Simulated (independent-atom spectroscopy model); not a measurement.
Cd₂InAgTe₄: electron backscattering and penetration

Material: Cd₂InAgTe₄, density 5.545 g/cm³ (from a DFT-relaxed cell). Monte Carlo simulation with 6000 electron tracks, free-atom Dirac elastic cross sections and the Joy-Luo stopping power; no straggling, secondaries or channelling.

Beam tilt 45° from the normal.

```tsv
beam (keV)	backscatter coefficient	mean exit energy / beam energy	depth holding 99 % of tracks (nm)	median deposition depth (nm)	radius holding 90 % of exits (nm)
5	0.49	0.76	200	51	110
10	0.49	0.78	560	150	300
20	0.50	0.78	1600	450	930
```

Run: 0.93 s of CPU time on 1 thread of Intel(R) Xeon(R) Processor @ 2.60GHz (shared host), peak memory 0.87 GiB.
